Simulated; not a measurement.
ScBRh$_{3}$:
```
ScBRh3
1.0
    4.11755     0.00000     0.00000
    0.00000     4.11755     0.00000
    0.00000     0.00000     4.11755
Sc B Rh
1 1 3
Direct
  0.00000   0.00000   0.00000
  0.50000   0.50000   0.50000
  0.00000   0.50000   0.50000
  0.50000   0.00000   0.50000
  0.50000   0.50000   0.00000
```

Relaxed with PBE. Special points in fractions of this cell's reciprocal vectors: Γ (0.000, 0.000, 0.000); X (0.000, 0.500, 0.000); M (0.500, 0.500, 0.000); R (0.500, 0.500, 0.500).

List the band energies nearest the Fermi level at these points for DFT-PBE with PAW potentials.

In eV from the Fermi level; about four levels below and three above (degenerate sets whole), none deeper than 8.9 eV; points with the same levels are listed once.

```
k                          below                above
-  -----------------------------  -------------------
Γ  -1.31 -1.31 -0.75 -0.75 -0.75  0.32 0.32 0.32 0.32
X        -1.36 -1.23 -1.23 -0.72       0.32 1.62 1.62
M        -1.40 -1.18 -0.81 -0.49  1.54 1.54 2.17 2.17
R  -2.48 -2.48 -2.48 -1.22 -1.22       0.15 0.15 0.15
```

Space group Pm-3m (cubic perovskite). The workflow started from a Materials Project entry (that database holds measured and hypothetical structures alike); the Crystallography Open Database files this formula in space group No. 221, but the cells were not matched. Whether it is the stable phase at ambient conditions was not checked. The PBE relaxation kept the symmetry of its start; of distortions, only those at the zone centre were tested. The run is not spin-polarised. Scalar-relativistic: spin–orbit coupling is off unless named, which matters more the heavier the elements.

Potentials: the later of the program's two PAW sets.
